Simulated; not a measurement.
InPt3:
```
CELL_PARAMETERS angstrom
      4.04868     0.00000     0.00000
      0.00000     4.04868     0.00000
      0.00000     0.00000     4.04868
ATOMIC_POSITIONS crystal
  In 0.00000 0.00000 0.00000
  Pt 0.00000 0.50000 0.50000
  Pt 0.50000 0.00000 0.50000
  Pt 0.50000 0.50000 0.00000
```

Relaxed with PBE.

Problem. Which orbitals make up the states near the Fermi level at the PBE level (PAW)?

Solution. Within 0.5 eV of the Fermi level: Pt 5d 81 %, In 5s 6 %. Projections are on Löwdin-orthogonalised atomic valence shells; empty p or d shells of many metals are not among them.

Problem. Tabulate the density of states.

Solution. States/eV per cell of 4 atoms, in 0.25 eV bins, energy from the Fermi level.

| E (eV) | total | Pt 5d | In 5p | Pt 6s |
|---|---|---|---|---|
| -7.85 | 0.77 | 0.07 | 0.11 | 0.29 |
| -7.60 | 0.91 | 0.12 | 0.12 | 0.30 |
| -7.35 | 1.46 | 0.47 | 0.13 | 0.26 |
| -7.10 | 1.38 | 0.51 | 0.11 | 0.17 |
| -6.85 | 0.64 | 0.17 | 0.10 | 0.14 |
| -6.60 | 0.51 | 0.11 | 0.13 | 0.16 |
| -6.35 | 0.73 | 0.20 | 0.20 | 0.24 |
| -6.10 | 2.21 | 1.09 | 0.39 | 0.52 |
| -5.85 | 3.43 | 1.98 | 0.46 | 0.62 |
| -5.60 | 1.75 | 0.99 | 0.29 | 0.36 |
| -5.35 | 2.12 | 1.27 | 0.36 | 0.43 |
| -5.10 | 3.77 | 2.70 | 0.50 | 0.48 |
| -4.85 | 4.19 | 3.62 | 0.22 | 0.27 |
| -4.60 | 7.24 | 6.55 | 0.29 | 0.29 |
| -4.35 | 7.10 | 6.35 | 0.37 | 0.26 |
| -4.10 | 5.56 | 4.87 | 0.40 | 0.18 |
| -3.85 | 5.23 | 4.51 | 0.41 | 0.21 |
| -3.60 | 5.51 | 4.85 | 0.43 | 0.12 |
| -3.35 | 7.06 | 6.38 | 0.42 | 0.13 |
| -3.10 | 6.55 | 5.88 | 0.40 | 0.13 |
| -2.85 | 3.69 | 3.24 | 0.28 | 0.09 |
| -2.60 | 4.02 | 3.51 | 0.26 | 0.12 |
| -2.35 | 3.21 | 2.90 | 0.16 | 0.08 |
| -2.10 | 5.35 | 5.03 | 0.11 | 0.12 |
| -1.85 | 8.38 | 8.05 | 0.09 | 0.11 |
| -1.60 | 9.88 | 9.37 | 0.13 | 0.25 |
| -1.35 | 6.55 | 5.94 | 0.12 | 0.36 |
| -1.10 | 5.42 | 4.90 | 0.15 | 0.22 |
| -0.85 | 3.96 | 3.55 | 0.11 | 0.11 |
| -0.60 | 4.07 | 3.13 | 0.17 | 0.21 |
| -0.35 | 3.12 | 2.40 | 0.12 | 0.20 |
| -0.10 | 3.78 | 3.24 | 0.11 | 0.12 |
| 0.15 | 2.46 | 2.02 | 0.12 | 0.06 |
| 0.40 | 1.11 | 0.88 | 0.10 | 0.01 |
| 0.65 | 0.24 | 0.16 | 0.07 | 0.00 |
| 0.90 | 0.36 | 0.21 | 0.12 | 0.01 |
| 1.15 | 0.66 | 0.36 | 0.22 | 0.04 |
| 1.40 | 1.92 | 1.08 | 0.55 | 0.20 |
| 1.65 | 2.29 | 1.12 | 0.68 | 0.29 |
| 1.90 | 1.72 | 0.70 | 0.55 | 0.25 |
| 2.15 | 1.40 | 0.48 | 0.46 | 0.23 |
| 2.40 | 1.28 | 0.38 | 0.42 | 0.23 |
| 2.65 | 1.20 | 0.31 | 0.40 | 0.24 |
| 2.90 | 1.13 | 0.26 | 0.36 | 0.25 |
| 3.15 | 1.08 | 0.22 | 0.31 | 0.26 |
| 3.40 | 1.46 | 0.29 | 0.32 | 0.40 |
| 3.65 | 1.48 | 0.25 | 0.32 | 0.47 |
| 3.90 | 1.06 | 0.16 | 0.28 | 0.32 |
| 4.15 | 1.27 | 0.21 | 0.26 | 0.54 |
| 4.40 | 1.34 | 0.19 | 0.30 | 0.54 |
| 4.65 | 1.60 | 0.18 | 0.38 | 0.59 |

Space group Pm-3m (Cu3Au type). The workflow started from a Materials Project entry (that database holds measured and hypothetical structures alike); the Crystallography Open Database files this formula in space group No. 221, but the cells were not matched. Its standing as an ambient phase is unchecked. The cell was relaxed with PBE under the symmetry of its start; its stability against distortions is not shown here. No spin polarisation was allowed. Scalar-relativistic: spin–orbit coupling is off unless named, which matters more the heavier the elements.

Potentials: the earlier of the program's two PAW sets.
